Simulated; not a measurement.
In the unnamed program at the LDA level (PAW), SiGeO₃ in the tetragonal phase (P4mm; Si on 1b, Ge on 1a, O on 2c, O on 1b) relaxes to a = 3.389 Å, c = 4.284 Å. Against the elements it lies at -1.99 eV/atom, with no fitted shifts.

The Kohn–Sham gap is 1.63 eV (indirect). The valence maximum lies at X and the conduction minimum at Z. The electron mass is 0.32, 0.46, 0.46 mₑ (principal values). The hole mass is 0.25, 0.49, 1.9 mₑ (principal values).

Perturbation theory gives ε∞ = 5.86 (xx = yy), 4.99 (zz). Born charges are Si +4.05, Ge +3.75, O -2.72 to -2.54 e. The phonon dispersion is unstable, down to 182i cm⁻¹. Without the LO–TO term the highest mode at Γ lies at 891 cm⁻¹.

The start of the workflow was typed in or built on a structure type; neither database checked (COD, Materials Project) lists it. Its standing as an ambient phase is unchecked. Symmetry was held in the LDA relaxation. A crystal of weakly bound units computed without a dispersion correction: the cell and the soft elastic constants depend strongly on that. The references are the lowest solids computed at this level, not always the standard phases (solids in place of the gases). Spin–orbit coupling is left out wherever it is not named.

Potentials: the earlier of the program's two PAW sets. The files were generated under PBE; for other functionals the program regenerates the frozen cores, and for LDA and PBEsol the local potential too.
